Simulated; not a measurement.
Simulated powder pattern, Mo Kα, λ = 0.71073 Å (kinematic, ideal powder, no thermal factors, no anomalous dispersion; the 30 strongest lines at most, above 1 %, up to 2θ = 45°):

| 2θ (°) | I/Imax (%) |
|---|---|
| 16.33 | 100 |
| 18.87 | 87 |
| 26.81 | 60 |
| 31.55 | 48 |
| 33.00 | 20 |
| 38.28 | 9.4 |
| 41.87 | 19 |
| 43.01 | 25 |

The pattern belongs to a structure relaxed with plane-wave PAW PBE.

Question: Which of these materials gives this?
A) Y2N, anti-CdI2 type
B) CoW, rock salt
C) MoN, rock salt
D) LaN, zinc blende

Answer: C, MoN, rock salt

Question: Give the lattice parameters.

Answer: a = 4.335 Å.

Space group Fm-3m (rock salt). The start of the workflow was typed in or built on a structure type; the Crystallography Open Database copy checked does not list it. COD files the formula under space group No. 186, so this cell is another polymorph or a model. Its standing as an ambient phase is unchecked. The cell was relaxed with PBE under the symmetry of its start; whether a distortion lowers the energy is not shown. The workflow began spin-polarised and lost its moments.

Potentials: the earlier of the program's two PAW sets.
